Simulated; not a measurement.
Yb:
```xyz
1
Lattice="0.0000 2.5980 2.5980 2.5980 0.0000 2.5980 2.5980 2.5980 0.0000" Properties=species:S:1:pos:R:3 pbc="T T T"
Yb     0.0000     0.0000     0.0000
```

Relaxed with r²SCAN. Special points in fractions of this cell's reciprocal vectors: Γ (0.000, 0.000, 0.000); X (0.500, 0.000, 0.500); U (0.625, 0.250, 0.625); K (0.375, 0.375, 0.750); L (0.500, 0.500, 0.500); W (0.500, 0.250, 0.750).

List the band energies nearest the Fermi level at these points for DFT-r²SCAN with PAW potentials.

In eV from the Fermi level; about four levels below and three above (degenerate sets whole), none deeper than 8.9 eV; points with the same levels are listed once.

```json
[
 {"k": "Γ", "below": "-0.39 -0.39 -0.39 -0.33 -0.33 -0.33", "above": "3.21 3.21 3.21"},
 {"k": "X", "below": "-0.39 -0.31 -0.31 -0.30", "above": "0.15 1.79 7.10"},
 {"k": "U", "below": "-0.39 -0.30 -0.30 -0.18", "above": "0.17 1.30 4.92"},
 {"k": "L", "below": "-0.41 -0.32 -0.30 -0.30", "above": "0.30 2.93 2.93"},
 {"k": "W", "below": "-0.37 -0.37 -0.30 -0.02", "above": "0.85 0.85 3.29"}
]
```

Space group Fm-3m (fcc (Cu type)). The r²SCAN relaxation kept the symmetry of its start. The workflow began spin-polarised and lost its moments. The volume moved by -15 % from the start of the relaxation. The 4f shell is in the valence. No Hubbard U is applied. Spin–orbit coupling is left out wherever it is not named.

Potentials: the earlier of the program's two PAW sets. The files were generated under PBE; for other functionals the program regenerates the frozen cores, and for LDA and PBEsol the local potential too.
